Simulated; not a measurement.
KF (rock salt, Fm-3m) at seven volumes, DFT-r²SCAN with PAW potentials, scaled uniformly. One row is withheld.

```csv
V (Å³/atom),P (GPa),gap on the k-mesh (eV)
17.111,4.20,7.45
17.675,2.54,7.26
18.239,1.16,7.08
18.803,0.00,6.91
19.367,?,?
19.931,-1.78,6.60
20.496,-2.46,6.46
```

Fit the shown pressures and predict the withheld one.

P = (3/2)B₀(x^(7/2) − x^(5/2))[1 + (3/4)(B′ − 4)(x − 1)] with x = (V₀/V)^(2/3). Least squares on the six rows gives V₀ = 18.803 Å³/atom, B₀ = 35.3 GPa, B′ = 4.93. At V = 19.367, x = 0.9805 and P = -0.97 GPa. The run itself gave -0.97 GPa.

Do the same for the gap.

A parabola in y = ln(V/V₀) gives E_g = 6.91 + (-5.5)y + (3)y² eV; at y = 0.0296 that is 6.75 eV. The run gave 6.75 eV.

Symmetry was held in the r²SCAN relaxation; phonons on a q-mesh show no instability.

Potentials: the later of the program's two PAW sets.
